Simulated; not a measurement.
A starting guess for Ti₃Al:

```
CELL_PARAMETERS angstrom
      5.76803     0.00000     0.00000
     -2.88402     4.99526     0.00000
      0.00000     0.00000     4.64241
ATOMIC_POSITIONS crystal
  Al 0.33333 0.66667 0.25000
  Al 0.66667 0.33333 0.75000
  Ti 0.83300 0.66600 0.25000
  Ti 0.16700 0.83300 0.75000
  Ti 0.33400 0.16700 0.25000
  Ti 0.16700 0.33400 0.75000
  Ti 0.83300 0.16700 0.25000
  Ti 0.66600 0.83300 0.75000
```

Q: What pressure and largest force component does r²SCAN in a plane-wave PAW code find here?

A: -1.1 GPa and 0.40 eV/Å.

Q: Cell and atoms are relaxed under the start's symmetry. What changes?

A: The volume shrinks by 1.0 % and the energy changes by -5 meV/atom; space group P6_3/mmc. Structure at the end of this first relaxation, on a coarse k-mesh:
```
CELL_PARAMETERS angstrom
      5.74674     0.00000     0.00000
     -2.87337     4.97683     0.00000
      0.00000     0.00000     4.63044
ATOMIC_POSITIONS crystal
  Al 0.33333 0.66667 0.25000
  Al 0.66667 0.33333 0.75000
  Ti 0.82982 0.65964 0.25000
  Ti 0.17018 0.82982 0.75000
  Ti 0.34036 0.17018 0.25000
  Ti 0.17018 0.34036 0.75000
  Ti 0.82982 0.17018 0.25000
  Ti 0.65964 0.82982 0.75000
```

Symmetry was held in the r²SCAN relaxation. The run is not spin-polarised.

Potentials: the later of the program's two PAW sets.
